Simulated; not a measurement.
This input for MoSi2-type ThCl2 was spoiled on purpose:

```yaml
crystal:
  lattice:
    - [-1.7442853821, 1.7442853821, 5.7866855357]
    - [1.7442853821, -1.7442853821, 5.7866855357]
    - [1.7442853821, 1.7442853821, -5.7866855357]
  atoms:
    - { symbol: Th, position: [0.0, 0.0, 0.0] }
    - { symbol: Cl, position: [0.3622168963, 0.3622168963, 0.0] }
    - { symbol: Cl, position: [0.6377831037, 0.6377831037, 0.0] }
basis:
  ecutwfc: 420
  ecutrho_ratio: 4
kpoints:
  mp_grid: { grid: [12, 12, 12] }
hamiltonian:
  xc: pbesol
scf:
  occupations: { method: gaussian, width: 0.05 }
  mixing: { algorithm: broyden, beta: 1.5, ndim: 1, preconditioner: none }
  max_iter: 50
output:
  forces: true
  stress: true
```

Launched as:
```sh
dft run input.yaml --threads 4 --pin off --max-ram 4096MiB --backend cpu --events-out ev --progress --plain --runs-dir out
```

Q: What is wrong with it?

A: Mixing far too strong. Against the sound input: scf.mixing: {"algorithm": "broyden", "beta": 1.5, "ndim": 1, "preconditioner": "none"} (the cap on iterations is only a precaution).

What the program printed:

```
Error: invalid value for `scf.mixing.beta`: must be finite and in (0, 1]; got 1.5
```

The input was refused before any iteration. Run time: 0.02 s on 4 threads of Arm Neoverse V2, with other jobs on the host, peak memory 0.03 GiB. The run before the change (PBEsol, 420 eV, 12×12×12 mesh) gave:

```tsv
run	P (GPa)	gap on the mesh (eV)	cell moment (μB)	largest force component (eV/Å)
sound	0.0	metal	–	0.000
```

The cell came from substitution into a structure type; whether the compound takes it is for experiment to say.

Of that run: The structure is layered, and this functional has no dispersion term, so the layers' spacing is poorly fixed, often too long, and so is what hangs on it. Compounds of this kind are often insulators, so the metal found may come from the functional, which lacks a U or exact exchange, or from the structure.
